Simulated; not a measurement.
A generated cell, not matched to a known phase here, of VS: F-43m (No. 216), cF8, zinc blende type; a = 5.364 Å, b = 5.364 Å, c = 5.364 Å, α = 90.00°, β = 90.00°, γ = 90.00°; S 4c (0.250, 0.250, 0.250); V 4a (0.000, 0.000, 0.000). All values below come from PBE (plane waves to 420 eV, PAW, scalar-relativistic). Element references, the lowest calculated here: S (Fddd), V (Im-3m).

Total energies (eV/atom, σ → 0; comparable only within this code, potentials and settings):

```
phase       E (eV/atom)
----------  -----------
VS (F-43m)    -1907.845
S (Fddd)       -902.059
V (Im-3m)     -2912.410
```

Question: What is the formation energy of this F-43m form of VS from the elements?

Answer: E_f = -1907.845 − [1 × (-2912.410) + 1 × (-902.059)] / 2 = -0.61 eV/atom (-1.2 eV per formula unit).

A lower structure of this composition may exist.

Static energies, no anion corrections, no zero-point energy. Values are rounded to 0.01 eV/atom. Not shown to be the ambient phase of their composition (a lower form may be missing, and a cell relaxed within its start's symmetry can be a saddle point): VS (F-43m). Spin state reached: ferromagnetic (net 1.13 μB/atom); other spin orders were not run from this start.
